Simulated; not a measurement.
A starting guess for Cu₃N:

```xyz
4
Lattice="0.0000 2.4124 2.4124 2.4124 0.0000 2.4124 2.4124 2.4124 0.0000" Properties=species:S:1:pos:R:3 pbc="T T T"
N      0.0000     0.0000     0.0000
Cu     2.4124     2.4124     2.4124
Cu     1.2062     1.2062     1.2062
Cu     3.6186     3.6186     3.6186
```

Task: What pressure does PBE (plane waves, PAW) find here?

Result: 177.3 GPa.

Task: Cell and atoms are relaxed under the start's symmetry. What changes?

Result: The volume grows by 54.5 % and the energy changes by -1402 meV/atom; space group Fm-3m. Structure at the end of this first relaxation, on a coarse k-mesh:
```xyz
4
Lattice="0.0000 2.7891 2.7891 2.7891 0.0000 2.7891 2.7891 2.7891 0.0000" Properties=species:S:1:pos:R:3 pbc="T T T"
N      0.0000     0.0000     0.0000
Cu     2.7891     2.7891     2.7891
Cu     1.3945     1.3945     1.3945
Cu     4.1836     4.1836     4.1836
```

A made-up cell: these elements were put on the sites of a structure type; neither database checked (COD, Materials Project) lists it. COD files the formula under space group No. 221, so this cell is another polymorph or a model. Its standing as an ambient phase is unchecked. The cell was relaxed with PBE under the symmetry of its start; whether a distortion lowers the energy is not shown. The run is not spin-polarised.

Potentials: the earlier of the program's two PAW sets.
